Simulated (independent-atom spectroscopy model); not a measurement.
Model calculation of the refractive index n = 1 − δ + i β from Henke atomic scattering factors, independent atoms; the tables cover 30 eV to 30 keV.

The intended calculation: CsInCuP₆O₁₈, density 3.149 g/cm³, photon energy 6403.8 eV.

Q: The run returned δ = 1.485e-02 and β = 1.013e-03. What was wrong with the input?

A: The density was typed in kg/m³, 1000 times too large, and δ and β scale with it. The sound input gives δ = 1.485e-05 and β = 1.013e-06. The typed input was:

```yaml
formula: CsInCuP6O18
density: 3149   # g/cm3
photon_energy: 6403.8   # eV
```
